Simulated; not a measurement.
Input:

FeS2:
Space group Pa-3 (No. 205); a = 5.2844 Å, b = 5.2844 Å, c = 5.2844 Å, α = 90.00°, β = 90.00°, γ = 90.00°

| atom | site | symmetry | x | y | z |
|---|---|---|---|---|---|
| Fe | 4a | .-3. | 0.0000 | 0.0000 | 0.0000 |
| S | 8c | .3. | 0.3813 | 0.3813 | 0.3813 |

This is the LDA-relaxed structure.

**Question.** All from the unnamed program at the LDA level (PAW), unless another level is named. Give the electronic dielectric constant ε∞ (DFPT).

**Answer.** 20.5.

**Question.** What about the Born charges (a third of the trace)?

**Answer.** Fe -5.39, S +2.70 e.

**Question.** Next, the static dielectric constant ε0 (ions relaxed, cell fixed)?

**Answer.** 28.4.

The cell was relaxed with LDA under the symmetry of its start; phonons on a q-mesh show no instability. The run is not spin-polarised.

Potentials: the later of the program's two PAW sets.
